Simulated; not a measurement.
Values for one crystal, relaxed and computed with r²SCAN (plane waves, PAW); other levels are named.

- Volume per atom = 22.46 Å³
- Electronic character = metallic (no gap)
- Density of states at the Fermi level = 2.0 states/eV per atom (mean over ±0.08 eV)
- Mechanical stability = unstable (C has a negative eigenvalue)
- Formation energy from the elements (no fitted shifts) = 121 kJ/mol of atoms
- Pressure derivative B′ = 3.5
- Gap with spin–orbit coupling = none (metallic)

**Question.** Which compound is it?
A) CoW, rock salt
B) TaAg, Cmcm (Ta on 4c, Ag on 4c)
C) ZrTa, rock salt
D) MoPd, rock salt

**Answer.** C, ZrTa, rock salt

Space group Fm-3m (rock salt). The start of the workflow was typed in or built on a structure type; neither database checked (COD, Materials Project) lists it. Its standing as an ambient phase is unchecked. The r²SCAN relaxation kept the symmetry of its start. No spin polarisation was allowed. At this level its formation energy is positive and it is elastically unstable, so the cell is a hypothetical structure held by symmetry, not a metastable phase. The references are the lowest solids computed at this level, not always the standard phases. Spin–orbit coupling is left out wherever it is not named.

Potentials: the earlier of the program's two PAW sets. The files were generated under PBE; for other functionals the program regenerates the frozen cores, and for LDA and PBEsol the local potential too.
